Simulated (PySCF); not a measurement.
A molecule has these computed properties:

```
Property                                                                                             Value
----------------------------------------------------------------------------------------------  ----------
mean static polarisability (HF/def2-TZVPD, PySCF; gas phase, geometry B3LYP-D3(BJ)/def2-TZVP)   20.4 bohr³
dipole moment (HF/def2-TZVPD, PySCF; gas phase, geometry B3LYP-D3(BJ)/def2-TZVP)                    6.67 D
mean static polarisability (PBE/def2-TZVPD, PySCF; gas phase, geometry B3LYP-D3(BJ)/def2-TZVP)  29.9 bohr³
orbital gap (HF/def2-TZVPD, PySCF; gas phase, geometry B3LYP-D3(BJ)/def2-TZVP)                    13.05 eV
highest occupied level (PBE/def2-TZVPD, PySCF; gas phase, geometry B3LYP-D3(BJ)/def2-TZVP)        -6.64 eV
highest occupied level (HF/def2-TZVPD, PySCF; gas phase, geometry B3LYP-D3(BJ)/def2-TZVP)        -13.41 eV
orbital gap (PBE/def2-TZVPD, PySCF; gas phase, geometry B3LYP-D3(BJ)/def2-TZVP)                    4.31 eV
dipole moment (PBE/def2-TZVPD, PySCF; gas phase, geometry B3LYP-D3(BJ)/def2-TZVP)                   5.99 D
```

To which candidate do these values belong?
A. F2OTa+ (SMILES [O]=[Ta+]([F])[F])
B. F2Sr (SMILES [F][Sr][F])
C. BaF (SMILES [F][Ba], multiplicity 2)
D. ClSr (SMILES [Cl][Sr], multiplicity 2)

B, F2Sr (SMILES [F][Sr][F]). The others differ: BaF (SMILES [F][Ba], multiplicity 2) has mean static polarisability 262 bohr³ (PBE/def2-TZVPD, PySCF; gas phase, geometry B3LYP-D3(BJ)/def2-TZVPD) and dipole moment 3.19 D (PBE/def2-TZVPD, PySCF; gas phase, geometry B3LYP-D3(BJ)/def2-TZVPD); F2OTa+ (SMILES [O]=[Ta+]([F])[F]) has highest occupied level -15.02 eV (PBE/def2-TZVPD, PySCF; gas phase, geometry r2SCAN-D4/def2-TZVP) and orbital gap 3.73 eV (PBE/def2-TZVPD, PySCF; gas phase, geometry r2SCAN-D4/def2-TZVP); ClSr (SMILES [Cl][Sr], multiplicity 2) has mean static polarisability 179 bohr³ (PBE/def2-TZVPD, PySCF; gas phase, geometry B3LYP-D3(BJ)/def2-TZVPD) and dipole moment 4.76 D (PBE/def2-TZVPD, PySCF; gas phase, geometry B3LYP-D3(BJ)/def2-TZVPD).
